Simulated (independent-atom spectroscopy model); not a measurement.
Model calculation of the specular X-ray reflectivity by Parratt recursion with Névot-Croce roughness and Henke factors; no beam divergence or background; θ is the grazing angle of incidence, not 2θ. Photon energy 8047.8 eV (λ = 1.5406 Å).

Q: A film of HfO₂ lies on MgO (density 3.58 g/cm³, roughness 0.57 nm). What thickness, density and surface roughness give this curve?

(θ (°), log₁₀ R): (0.100, -0.02), (0.150, -0.02), (0.200, -0.04), (0.250, -0.05), (0.300, -0.13), (0.350, -0.23), (0.400, -0.40), (0.450, -0.64), (0.500, -1.00), (0.550, -1.48), (0.600, -2.14), (0.650, -2.62), (0.700, -2.38), (0.750, -2.21), (0.800, -2.20), (0.850, -2.29), (0.900, -2.47), (0.950, -2.75), (1.000, -3.16), (1.050, -3.70), (1.100, -3.92), (1.150, -3.63), (1.200, -3.43), (1.250, -3.37), (1.300, -3.40), (1.350, -3.52), (1.400, -3.74), (1.450, -4.06), (1.500, -4.53), (1.550, -5.08), (1.600, -4.94), (1.650, -4.61), (1.700, -4.45), (1.750, -4.42), (1.800, -4.47), (1.850, -4.62), (1.900, -4.85), (1.950, -5.21), (2.000, -5.77), (2.050, -6.37), (2.100, -5.97), (2.150, -5.64), (2.200, -5.50), (2.250, -5.48), (2.300, -5.56), (2.350, -5.72), (2.400, -5.98), (2.450, -6.38), (2.500, -7.03), (2.550, -7.79), (2.600, -7.09), (2.650, -6.75), (2.700, -6.62), (2.750, -6.62), (2.800, -6.71), (2.850, -6.89), (2.900, -7.17), (2.950, -7.60), (3.000, -8.36)

A: The curve was made with thickness 8.8 nm, density 9.46 g/cm³ and roughness 0.62 nm. In a fit the fringe spacing fixes the thickness, the fringe contrast, and the critical angle where the film's is the higher one, the density, and the decay at high angle the roughness. Three successive clear minima on this grid, from 1.55° to 2.55°, give λ/(2Δsin θ) ≈ 8.8 nm without a refraction correction.
